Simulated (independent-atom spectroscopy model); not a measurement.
Calculated for a thin film: kinematic factor at the mean atomic weight, Rutherford cross section in the laboratory frame with L'Ecuyer screening, area = atoms × cross section. Energy loss, isotope splitting and nuclear resonances are left out, resolution is ideal, and atoms about as light as the ion give no peak. Conditions: 1.5 MeV ⁴He ions, scattering angle 170°.

Q: Which composition gives this spectrum?

```
energy (keV)  relative intensity
         849                17.6
        1282                59.8
        1338               100.0
```

In this model the signal per atom, relative to the largest, is 0.0588 for the peak at 849, 0.598 for the peak at 1282, 1.00 for the peak at 1338.

A. LaSi₃Ru
B. LaSi₂Ru₃
C. LaSiRu
D. LaSi₂Ru

A: A. Assignments: 849 Si, 1282 Ru, 1338 La. Intensity over signal per atom gives Si 17.6/0.0588 ≈ 300, Ru 59.8/0.598 ≈ 100, La 100.0/1.00 ≈ 100, in the ratio 3 : 1 : 1.
